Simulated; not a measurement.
CuRhO₂:
Space group R-3m, hexagonal axes (No. 166); a = b = 3.1223 Å, c = 17.1154 Å, α = β = 90.00°, γ = 120.00°

| atom | site | symmetry | x | y | z |
|---|---|---|---|---|---|
| Rh | 3b | -3m | 0.0000 | 0.0000 | 0.5000 |
| Cu | 3a | -3m | 0.0000 | 0.0000 | 0.0000 |
| O | 6c | 3m | 0.0000 | 0.0000 | 0.1079 |
(The calculation used a cell of 4 atoms; values per cell refer to that cell.)

Relaxed at zero pressure with the unnamed program at the PBE level (PAW).

Question: The volume is raised by 3 % and shape and atoms relax at that volume. What pressure results, and how do the axes share the change?

Answer: -4.3 GPa; a 1.4 %, b 1.4 %, c 0.2 %; the energy rises by 5 meV/atom.

Question: Give the new structure.

Answer: 
Space group R-3m, hexagonal axes (No. 166); a = 3.1658 Å, b = 3.1658 Å, c = 17.1488 Å, α = 90.00°, β = 90.00°, γ = 120.00°

```csv
atom,site,symmetry,x,y,z
Rh,3b,-3m,0.0000,0.0000,0.5000
Cu,3a,-3m,0.0000,0.0000,0.0000
O,6c,3m,0.0000,0.0000,0.1084
```

The phase is kept; no other phase was compared at this pressure.

The workflow started from an entry of the Crystallography Open Database (COD). Its standing as an ambient phase is unchecked. Symmetry was held in the PBE relaxation; whether a distortion lowers the energy is not shown. No spin polarisation was allowed. No Hubbard U is applied.

Potentials: the later of the program's two PAW sets.
